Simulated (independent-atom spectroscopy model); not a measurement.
# Microprobe k-ratios of PrPt₂

Material: PrPt₂, density 15.4 g/cm³ (from a cell in the Crystallography Open Database). k-ratios are calculated against notional pure-element standards by Monte Carlo with 8000 tracks; absorption is included, secondary fluorescence is not, and H to Be give no line.

Input settings:

```yaml
task: "epma"
elements: ["Pr", "Pt"]
counts: [1, 2]
density: 15.4   # g/cm^3
beam_energy: 10.0   # keV
take_off_angle: 52.5   # deg
```

Beam 10 keV at normal incidence, take-off angle 52.5°.

```
 line  mass share (%)  k-ratio  k / mass fraction  escaping fraction  mean depth (nm)
Pr Lα            26.5    0.279               1.05               0.96               42
Pt Mα            73.5    0.684               0.93               0.85               61
```

Run: 0.36 s of CPU time on 1 thread of Intel(R) Xeon(R) Processor @ 2.60GHz (shared host), peak memory 0.87 GiB. The time includes the standards where they had not yet been cached.
